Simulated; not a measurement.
# Relaxation of Sr$_{2}$Ir

These are results of an electronic-structure code, DFT r2SCAN, scalar-relativistic, plane waves, PAW, not measurements. Settings: 500 eV cutoff, 10×10×10 k-mesh, Gaussian smearing of 0.10 eV, no spin polarisation.

What was changed in Sn2Ir: Sn → Sr on all its sites, cell and atoms relaxed.

Spin–orbit coupling is left out, which can shift energies with elements as heavy as these.

Command:

```bash
dft run input.yaml --threads 1 --pin off --max-ram 2560MiB --backend cpu --events-out ev --progress --plain --runs-dir out
```

Input:

```yaml
crystal:
  lattice:
    - [0.0, 3.7476182902, 3.7476182902]
    - [3.7476182902, 0.0, 3.7476182902]
    - [3.7476182902, 3.7476182902, 0.0]
  atoms:
    - { symbol: Sr, position: [0.25, 0.25, 0.25] }
    - { symbol: Sr, position: [0.75, 0.75, 0.75] }
    - { symbol: Ir, position: [0.0, 0.0, 0.0] }
basis:
  ecutwfc: 500
kpoints:
  mp_grid: { grid: [10, 10, 10] }
hamiltonian:
  xc: r2scan
scf:
  occupations: { method: gaussian, width: 0.1 }
output:
  forces: true
  stress: true
  eigenvalues: true
  write_density: true
  write_potential: true
  elf: true
  volumetric_format: npy
relax:
  adjacent_minimum: "off"
  f_tol: 0.01
  max_steps: 60
  cell: { stress_tol: 0.1 }
```

F is the free energy. Steps run on the plane waves of an earlier cell, but the last one, and at times one on the way, on a freshly chosen basis, so a repeated geometry can differ a little in energy.

Steps:

```tsv
step	F − F(1) (eV)	largest force component (eV/Å)	V (Å³/atom)	P (GPa)
1	0.0000	0.000	35.089	-3.76
2	-0.1488	0.000	31.366	-0.10
3	-0.1489	0.000	31.272	0.02
4	-0.1475	0.000	31.272	0.01
```

Relaxed structure:

```cif
data_structure
_symmetry_space_group_name_H-M 'P 1'
_symmetry_Int_Tables_number 1
_cell_length_a 5.1003
_cell_length_b 5.1003
_cell_length_c 5.1003
_cell_angle_alpha 60.000
_cell_angle_beta 60.000
_cell_angle_gamma 60.000
_cell_volume 93.82
loop_
_atom_site_label
_atom_site_type_symbol
_atom_site_fract_x
_atom_site_fract_y
_atom_site_fract_z
_atom_site_occupancy
Sr1 Sr 0.25000 0.25000 0.25000 1
Sr2 Sr 0.75000 0.75000 0.75000 1
Ir1 Ir 0.00000 0.00000 0.00000 1
```

The structure is cubic, space group Fm-3m (No. 225). The conventional cell has a = 7.213 Å, b = 7.213 Å, c = 7.213 Å, α = 90.00°, β = 90.00°, γ = 90.00°. Sr (site symmetry -43m) has 4 Ir at 3.12 Å as nearest neighbours. Ir (site symmetry m-3m) is surrounded by 8 Sr at 3.12 Å.

The run converged. The run took 64 s on 1 thread of Arm Neoverse V2, on a shared host, peak memory 0.72 GiB.